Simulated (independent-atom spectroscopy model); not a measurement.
Ion backscattering of HoGa₄Ni

Material: HoGa₄Ni, density 8.3 g/cm³ (from a cell in the Crystallography Open Database). Simulated ion backscattering from a thin film (Rutherford cross sections with L'Ecuyer screening, mean atomic weights, no energy loss or resonances); ideal resolution, and atoms about as light as the ion give no peak.

Input settings:

```yaml
task: "rbs"
elements: ["Ho", "Ga", "Ni"]
counts: [1, 4, 1]
density: 8.3   # g/cm^3
ion: "He"
ion_energy: 1.5   # MeV
scattering_angle: 120   # deg
```

Conditions: 1.5 MeV ⁴He ions, scattering angle 120°.

```
energy (keV)  assignment  relative intensity  kinematic factor  cross section (b/sr)
        1222          Ni                17.6            0.8147                  3.18
        1262          Ga                86.4            0.8416                  3.90
        1395          Ho               100.0            0.9298                  18.0
```

Task: How do the shares of the listed intensity compare with the atomic fractions?

Result: Ho: 49.0 % of the intensity, 16.7 % of the atoms; Ga: 42.3 % of the intensity, 66.7 % of the atoms; Ni: 8.6 % of the intensity, 16.7 % of the atoms. The Rutherford cross section grows roughly as Z².
